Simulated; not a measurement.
PtS (P4_2/mmc), relaxed and computed with several functionals (plane waves, PAW).

```
functional       a (Å)       c (Å)  V (Å³/atom)    gap (eV)  ΔH_f (eV/atom)
----------  ----------  ----------  -----------  ----------  --------------
LDA              3.446       6.046        17.95        0.56           -0.49
PBE              3.532       6.111        19.06        0.42           -0.44
PBEsol      (withheld)  (withheld)   (withheld)  (withheld)      (withheld)
```

Task: Fill in the missing entries.

Result: 
- PBEsol, a (Å): 3.475
- PBEsol, c (Å): 6.067
- PBEsol, V (Å³/atom): 18.32
- PBEsol, gap (eV): 0.52
- PBEsol, ΔH_f (eV/atom): -0.46

Standing as an ambient phase not checked: PtS, P4_2/mmc (Pt on 2c, S on 2e). All cells were relaxed under the symmetry of their starts (and spin orders); stability against distortions was not tested throughout. Rows with no word on spin ran without spin polarisation. Scalar-relativistic: spin–orbit coupling is off unless named, which matters more the heavier the elements.

Potentials: the later of the program's two PAW sets.

The program is a plane-wave DFT code.

Formation energies count from the lowest solids of the elements computed at the same level, not from gases.
